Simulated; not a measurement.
TiB2:
```cif
data_B2Ti
_chemical_formula_sum 'Ti1 B2'
_space_group_name_H-M_alt 'P 1'
_space_group_IT_number 1
_cell_length_a 3.01688
_cell_length_b 3.01688
_cell_length_c 3.18574
_cell_angle_alpha 90.000
_cell_angle_beta 90.000
_cell_angle_gamma 120.000
loop_
_space_group_symop_operation_xyz
  'x, y, z'
loop_
_atom_site_label
_atom_site_type_symbol
_atom_site_fract_x
_atom_site_fract_y
_atom_site_fract_z
_atom_site_occupancy
Ti1 Ti 0.00000 0.00000 0.00000 1
B1 B 0.33333 0.66667 0.50000 1
B2 B 0.66667 0.33333 0.50000 1
```

Relaxed with PBEsol.

Which orbitals make up the states near the Fermi level in PBEsol (plane waves, PAW)?

Within 0.5 eV of the Fermi level: Ti 3d 82 %, B 2p 16 %. Projections are on Löwdin-orthogonalised atomic valence shells; empty p or d shells of many metals are not among them.

Tabulate the density of states.

States/eV per cell of 3 atoms, in 0.25 eV bins, energy from the Fermi level.

| E (eV) | total | Ti 3d | B 2p | B 2s |
|---|---|---|---|---|
| -7.85 | 0.62 | 0.09 | 0.35 | 0.16 |
| -7.60 | 0.64 | 0.09 | 0.38 | 0.15 |
| -7.35 | 0.57 | 0.08 | 0.34 | 0.12 |
| -7.10 | 0.56 | 0.09 | 0.34 | 0.11 |
| -6.85 | 0.57 | 0.09 | 0.35 | 0.10 |
| -6.60 | 0.60 | 0.09 | 0.38 | 0.09 |
| -6.35 | 0.64 | 0.10 | 0.42 | 0.08 |
| -6.10 | 0.73 | 0.12 | 0.49 | 0.08 |
| -5.85 | 0.92 | 0.14 | 0.63 | 0.08 |
| -5.60 | 0.78 | 0.13 | 0.56 | 0.06 |
| -5.35 | 0.95 | 0.16 | 0.67 | 0.06 |
| -5.10 | 1.08 | 0.20 | 0.77 | 0.06 |
| -4.85 | 1.10 | 0.23 | 0.77 | 0.06 |
| -4.60 | 1.14 | 0.24 | 0.81 | 0.05 |
| -4.35 | 1.23 | 0.26 | 0.88 | 0.04 |
| -4.10 | 1.32 | 0.29 | 0.94 | 0.04 |
| -3.85 | 1.43 | 0.34 | 1.00 | 0.03 |
| -3.60 | 1.55 | 0.39 | 1.08 | 0.02 |
| -3.35 | 2.01 | 0.60 | 1.33 | 0.02 |
| -3.10 | 2.46 | 0.87 | 1.52 | 0.01 |
| -2.85 | 1.62 | 0.65 | 0.94 | 0.01 |
| -2.60 | 1.12 | 0.53 | 0.57 | 0.00 |
| -2.35 | 0.96 | 0.55 | 0.39 | 0.01 |
| -2.10 | 0.92 | 0.59 | 0.31 | 0.01 |
| -1.85 | 0.96 | 0.66 | 0.27 | 0.01 |
| -1.60 | 0.91 | 0.65 | 0.24 | 0.01 |
| -1.35 | 0.82 | 0.60 | 0.20 | 0.01 |
| -1.10 | 0.71 | 0.53 | 0.16 | 0.00 |
| -0.85 | 0.59 | 0.45 | 0.12 | 0.00 |
| -0.60 | 0.44 | 0.35 | 0.08 | 0.00 |
| -0.35 | 0.25 | 0.20 | 0.04 | 0.00 |
| -0.10 | 0.24 | 0.20 | 0.04 | 0.00 |
| 0.15 | 0.45 | 0.36 | 0.08 | 0.00 |
| 0.40 | 0.65 | 0.53 | 0.10 | 0.00 |
| 0.65 | 0.80 | 0.67 | 0.12 | 0.00 |
| 0.90 | 0.92 | 0.77 | 0.14 | 0.00 |
| 1.15 | 1.09 | 0.91 | 0.16 | 0.00 |
| 1.40 | 1.52 | 1.26 | 0.22 | 0.01 |
| 1.65 | 1.63 | 1.32 | 0.25 | 0.02 |
| 1.90 | 1.93 | 1.54 | 0.30 | 0.05 |
| 2.15 | 2.21 | 1.81 | 0.32 | 0.04 |
| 2.40 | 2.44 | 2.08 | 0.29 | 0.04 |
| 2.65 | 2.44 | 2.08 | 0.29 | 0.04 |
| 2.90 | 3.33 | 2.81 | 0.43 | 0.06 |
| 3.15 | 2.48 | 1.96 | 0.43 | 0.07 |
| 3.40 | 1.61 | 1.18 | 0.34 | 0.08 |
| 3.65 | 1.40 | 0.94 | 0.34 | 0.09 |
| 3.90 | 1.32 | 0.83 | 0.34 | 0.11 |
| 4.15 | 1.24 | 0.75 | 0.33 | 0.12 |
| 4.40 | 1.03 | 0.60 | 0.30 | 0.08 |
| 4.65 | 1.53 | 0.93 | 0.36 | 0.17 |

Space group P6/mmm. Symmetry was held in the PBEsol relaxation. The run is not spin-polarised.

Potentials: the earlier of the program's two PAW sets. The files were generated under PBE; for other functionals the program regenerates the frozen cores, and for LDA and PBEsol the local potential too.
